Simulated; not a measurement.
According to PBEsol in a plane-wave PAW code, CaMg2Bi2 in the trigonal phase (P-3m1; Ca on 1a, Mg on 2d, Bi on 2d) relaxes to a = 4.735 Å, c = 7.594 Å. Against the elements it lies at -0.57 eV/atom, with no fitted shifts.

It is gapped at this level: 0.51 eV (direct). The valence maximum lies at Γ and the conduction minimum at Γ. The screened hybrid HSE06 puts the gap at 1.12 eV. Gap from PBEsol with spin–orbit coupling: 0.01 eV. Electrons at the band edge weigh 0.037, 0.043, 0.043 mₑ (principal values). The hole mass is 0.032, 1.8, 1.8 mₑ (principal values).

An equation-of-state fit gives a bulk modulus of 37.8 GPa. The relaxed-ion elastic constants in GPa are C11 = 72.1, C12 = 26.1, C13 = 21.2, C14 = -3.9, C33 = 62.1, C44 = 26.0. The elastic constants imply a Debye temperature near 219 K. Bader charges are Ca +1.34, Mg +1.43, Bi -2.10 e.

The first step of the workflow began from a Materials Project structure, measured or hypothetical; the Crystallography Open Database files this formula in space group No. 164, but the cells were not matched. Its standing as an ambient phase is unchecked. The cell was relaxed with PBEsol under the symmetry of its start; its stability against distortions is not shown here. The references are the lowest solids computed at this level, not always the standard phases. Spin–orbit coupling is left out wherever it is not named.

Potentials: the later of the program's two PAW sets.
